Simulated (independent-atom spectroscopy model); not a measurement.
Calculated thin-foil intensities (RBEB ionisation, xraylib yields and rates) for an ideal detector. Only a fixed set of main lines is modelled (Kα, Kβ; from Sc Lℓ, Lη, Lα, Lβ1-4,6,15, Lγ1-3; from Gd Mα and Mβ, which are rough), and Siegbahn partners within 80 eV are merged at their weighted mean. Lines under 0.5 % are left out. Conditions: 60 keV beam, spectrum up to 10 keV.

Problem. Every element of the compound shows at least one peak. Which elements are present, and in what ratio?

```csv
energy (keV),relative intensity
0.743,6.7
0.760,1.7
0.851,90.7
0.868,24.9
0.940,4.8
1.120,4.4
1.155,1.7
1.282,95.3
1.317,40.2
1.384,5.6
1.902,3.8
1.996,1.1
2.166,100.0
2.257,35.8
2.312,0.64
2.329,8.1
2.367,2.4
2.462,0.88
2.664,1.2
7.472,72.9
8.265,9.9
```

In this model the signal per atom, relative to the largest, is 0.907 for the peak at 0.851, 0.953 for the peak at 1.282, 1.00 for the peak at 2.166.

Solution. NbNiAs. Assignments: 0.743 Ni Lℓ, 0.760 Ni Lη, 0.851 Ni Lα1,2, 0.868 Ni Lβ1, 0.940 Ni Lβ3,4, 1.120 As Lℓ, 1.155 As Lη, 1.282 As Lα1,2, 1.317 As Lβ1, 1.384 As Lβ3,4, 1.902 Nb Lℓ, 1.996 Nb Lη, 2.166 Nb Lα1,2, 2.257 Nb Lβ1, 2.312 Nb Lβ6, 2.329 Nb Lβ3,4, 2.367 Nb Lβ2,15, 2.462 Nb Lγ1, 2.664 Nb Lγ2,3, 7.472 Ni Kα1,2, 8.265 Ni Kβ1,3. Intensity over signal per atom gives Ni 90.7/0.907 ≈ 100, As 95.3/0.953 ≈ 100, Nb 100.0/1.00 ≈ 100, in the ratio 1 : 1 : 1.
